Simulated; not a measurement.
Input and output of a one-shot G0W0 calculation on an ordered 4-atom cell of MgCdS2 on the zincblende lattice (R3m) (G0W0@PBE with 156 empty bands, a screening cutoff of 80 eV and a 4×4×4 mesh). Cell and atoms come from a relaxation with r2SCAN.

```yaml
crystal:
  lattice:
    - [2.0409297446, 1.1783313374, 6.6561560687]
    - [-2.0409297446, 1.1783313374, 6.6561560687]
    - [0.0, -2.3566626749, 6.6561560687]
  atoms:
    - { symbol: Mg, position: [1.0009461782, 0.0009461782, 0.0009461782] }
    - { symbol: Cd, position: [0.4990168106, 0.4990168106, 0.4990168106] }
    - { symbol: S, position: [0.3716237048, 0.3716237048, 0.3716237048] }
    - { symbol: S, position: [0.8784133064, 0.8784133064, 0.8784133064] }
kpoints:
  mp_grid: { grid: [4, 4, 4] }
hamiltonian:
  xc: pbe
scf:
  occupations: { method: fixed }
gw:
  n_empty_bands: 156
  ecut_chi: 80
  qp_bands: [v2, c2]
  qp_kpoints: band_edges
  screening: { model: contour_deformation }
```

In the abridged output below, numbers in square brackets stand for lines, or ends of lines, that were taken out.
```
Functional definition: PBE
Crystal: 4 atoms, lattice volume = 96.044 Å³
Basis set: ecut = 420 eV, 1901 PW (Γ)
Bands: 26, of which v1, the nominal top of the filled ones, is band 21 counted from 1 (20 counted from 0)
Symmetry: 6 space group operations
Space group: R3m (ITA 160)
k-points: 13 of 64 (time reversal used)
preconditioner: auto → Resta (q_TF=auto, 2.377 Å⁻¹)  ε∞=4.1  [insulator: Δε(μ)=1.900 eV  ℏωp=19.3 eV]
SCF 1 converged in 6 iterations: F = -11986.503247 eV  dr2 = 6.75e-8
SCF converged after 6 iterations
Free energy (F): -11986.503247 eV
Fermi energy:    5.185526 eV
--- Per-component energies (eV) ---
  E_band       = -893.017629
  E_kinetic    = 795.685841
  E_local      = -6175.359691
  E_nonlocal   = 185.687425
  E_hartree    = 2657.152897
  E_xc         = -400.855232
  E_vxc        = -435.031602
  E_paw        = -5576.589679
  E_vpaw       = -578.318110
  E_ewald      = -3472.224817
--- G₀W₀: contour deformation, 7 samples at zero and on the imaginary axis and 1 off it, 64 q-points, 156 empty bands' worth ---
    ik  band        ε_KS         Σx   Σc(E_QP)       V_xc       Z   E_QP_lin       E_QP  E_QP is
     0    20      5.1855   -20.1422     2.3920   -17.1599  0.7584     4.5886     4.5952  root
     0    21      5.1855   -20.1422     2.3920   -17.1599  0.7584     4.5886     4.5952  root
     0    22  [1]
     0    23      9.1766    -6.4630    -3.7953   -10.7608  0.7989     9.6834     9.6791  root
     3    20      4.7097   -19.1619     2.3873   -16.0985  0.7574     4.0246     4.0336  root
     3    21      4.8094   -19.5754     2.4545   -16.4691  0.7564     4.1491     4.1576  root
     3    22      8.6223    -8.1788    -3.7152   -12.4235  0.7914     9.1564     9.1518  root
     3    23  [2]
     6    20  [3]
     6    21      4.5151   -19.1473     2.5201   -15.9220  0.7543     3.7995     3.8100  root
     6    22      8.6299    -6.4148    -3.6093   -10.4438  0.8014     9.0523     9.0496  root
     6    23      8.8356    -6.6775    -3.6255   -10.6957  0.8009     9.2308     9.2283  root
     7    20  [4]
     7    21  [5]
     7    22      7.7855    -8.7182    -3.4835   -12.6519  0.7925     8.2388     8.2357  root
     7    23      9.2109    -6.4096    -3.7912   -10.6910  0.7974     9.7052     9.7011  root
    10    20  [6]
    10    21  [7]
    10    22      9.1158    -8.6179    -3.8726   -13.1047  0.7844     9.7367     9.7300  root
    10    23      9.7163    -5.6210    -3.7132    -9.6928  0.7972    10.0771    10.0749  root
    12    20  [8]
    12    21      5.0896   -20.1019     2.4219   -17.0880  0.7573     4.4909     4.4977  root
    12    22      8.3979    -8.7087    -3.7787   -13.0333  0.7882     8.9489     8.9438  root
    12    23      9.2217    -6.3446    -3.7402   -10.5391  0.7944     9.6799     9.6760  root
```

The points are ik 0 = (0, 0, 0) (Γ), ik 3 = (0, 1/4, 1/4), ik 6 = (0, -1/2, -1/2), ik 7 = (1/4, 1/4, 1/4), ik 10 = (1/4, -1/2, -1/2), ik 12 = (-1/2, -1/2, -1/2); band 21 is the last filled one.

**Question.** What stood in the gaps? They hold quasiparticle rows.

**Answer.**
```
[1]
     0    22      7.0996    -7.9810    -3.4671   -11.8414  0.8002     7.4950     7.4929  root
[2]
     3    23      9.8857    -5.6499    -3.7445    -9.7971  0.7969    10.2913    10.2884  root
[3]
     6    20      4.4430   -18.7620     2.4281   -15.6239  0.7555     3.7227     3.7331  root
[4]
     7    20      5.1387   -20.1158     2.4057   -17.1185  0.7579     4.5404     4.5471  root
[5]
     7    21      5.1387   -20.1158     2.4057   -17.1185  0.7579     4.5404     4.5471  root
[6]
    10    20      4.1423   -18.5439     2.4780   -15.3365  0.7534     3.4010     3.4129  root
[7]
    10    21      4.7858   -19.5710     2.4645   -16.4546  0.7560     4.1254     4.1339  root
[8]
    12    20      5.0896   -20.1019     2.4219   -17.0880  0.7573     4.4909     4.4977  root
```
Only the leading digits can be foreseen; the rest is this run's record.

The quasiparticle gap on this mesh is 2.90 eV (direct at Γ), against 1.91 eV from PBE: +0.99 eV. Renormalisation factors Z lie between 0.75 and 0.80. The G0W0 figures hold for the stated bands, cutoff and mesh and aren't extrapolated.

Command: `dft run input.yaml --threads 2 --pin off --max-ram 3686MiB --backend cpu --events-out ev --progress --plain --runs-dir out`.

**Question.** What wall time did it need on 2 threads of Intel(R) Xeon(R) Processor @ 2.50GHz (Skylake/Cascade Lake), on a shared host, load about 0.9 per core, and what peak of host memory did it reach?

**Answer.** About 3.8 min, with a peak of 0.61 GiB.

No spin polarisation and no zero-point or thermal motion; the cell was built from a prototype and may be hypothetical.

Spin-orbit coupling is left out.

With a shallow d shell on the cation, G0W0 converges slowly in bands and cutoff, so these values are in doubt.
